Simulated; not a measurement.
Nb$_{2}$F$_{2}$N:
```xyz
5
Lattice="2.9719 0.0000 0.0000 -1.4860 2.5737 0.0000 0.0000 0.0000 38.0000" Properties=species:S:1:pos:R:3 pbc="T T F"
F      0.0000     0.0000    16.1929
Nb     1.4860     0.8579    17.6548
N      0.0000     0.0000    19.0000
Nb     0.0000     1.7158    20.3452
F      0.0000     0.0000    21.8071
```
The layer is periodic in x and y and isolated along z.

Relaxed with PBE.

All from DFT-PBE with PAW potentials, unless another level is named. Give the dynamical stability at Γ.

no clearly imaginary mode.

Predict the highest zone-centre frequency.

17.55 THz.

Space group P-3m1 (M2XT2 MXene (hcp sites)-type). The layer was typed in or built on a layer type; whether it exists free-standing was not checked. The cell was relaxed with PBE under the symmetry of its start. The workflow began spin-polarised and lost its moments. As this level gives no gap, phonon frequencies hold no LO–TO term and depend on the k-mesh and smearing (Fermi–Dirac, 0.1 eV here).

Potentials: the later of the program's two PAW sets.
